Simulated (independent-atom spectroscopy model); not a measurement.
Microprobe k-ratios of EuPt₂

Material: EuPt₂, density 16.145 g/cm³ (from a cell in the Crystallography Open Database). Simulated microprobe data: single-scattering Monte Carlo (8000 tracks, Dirac elastic cross sections, Joy-Luo stopping), k-ratios against notional pure-element standards, absorption on the way out, no fluorescence or Coster-Kronig feeding. H to Be give no line.

Beam 25 keV at normal incidence, take-off angle 40°.

| line | mass share (%) | k-ratio | k / mass fraction | escaping fraction | mean depth (nm) |
| --- | --- | --- | --- | --- | --- |
| Eu Lα | 28.0 | 0.272 | 0.97 | 0.81 | 230 |
| Pt Mα | 72.0 | 0.552 | 0.77 | 0.43 | 260 |

Run: 0.99 s of CPU time on 1 thread of Intel(R) Xeon(R) Processor @ 2.60GHz (shared host), peak memory 0.87 GiB. The time includes the standards where they had not yet been cached.
